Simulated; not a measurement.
LaTiO2F:
```
LaTiO2F
1.0
    3.96819     0.00000     0.00000
    0.00000     3.96819     0.00000
    0.00000     0.00000     3.93849
La Ti O F
1 1 2 1
Direct
  0.50000   0.50000   0.50000
  0.00000   0.00000   0.00000
  0.50000   0.00000   0.00000
  0.00000   0.50000   0.00000
  0.00000   0.00000   0.50000
```

Relaxed with PBEsol. Special points in fractions of this cell's reciprocal vectors: Γ (0.000, 0.000, 0.000); X (0.000, 0.500, 0.000); M (0.500, 0.500, 0.000); Z (0.000, 0.000, 0.500); R (0.000, 0.500, 0.500); A (0.500, 0.500, 0.500).

Question: List the band energies nearest the Fermi level at these points for plane-wave PAW PBEsol.

Answer: In eV from the Fermi level; about four levels below and three above (degenerate sets whole), none deeper than 8.9 eV; points with the same levels are listed once.

```csv
k,below,above
Γ,-1.03 -1.03 -0.97 -0.95 -0.75,1.03 1.12 1.12
X,-6.01 -5.91 -5.16 -0.78,0.69 0.71 0.83
M,-7.21 -6.86 -6.86 -4.10,0.67 0.74 0.74
Z,-6.44 -4.49 -4.49 -0.64,0.37 0.37 0.74
R,-5.87 -5.36 -5.35 -5.18,0.23 0.74 0.82
A,-6.80 -5.39 -5.39 -4.05,0.20 0.81 0.81
```

Space group P4/mmm. The start of the workflow was typed in or built on a structure type; neither database checked (COD, Materials Project) lists it. Whether it is the stable phase at ambient conditions was not checked. Symmetry was held in the PBEsol relaxation. At this level the phase is dynamically unstable (imaginary phonons). The workflow began spin-polarised and lost its moments. The cell computed holds one magnetic atom, so no antiferromagnetic order was within reach. The compound may be a true metal, but semilocal functionals without U, or a wrong spin order, can also close a gap. Scalar-relativistic: spin–orbit coupling is off unless named, which matters more the heavier the elements.

Potentials: the earlier of the program's two PAW sets. The files were generated under PBE; for other functionals the program regenerates the frozen cores, and for LDA and PBEsol the local potential too.
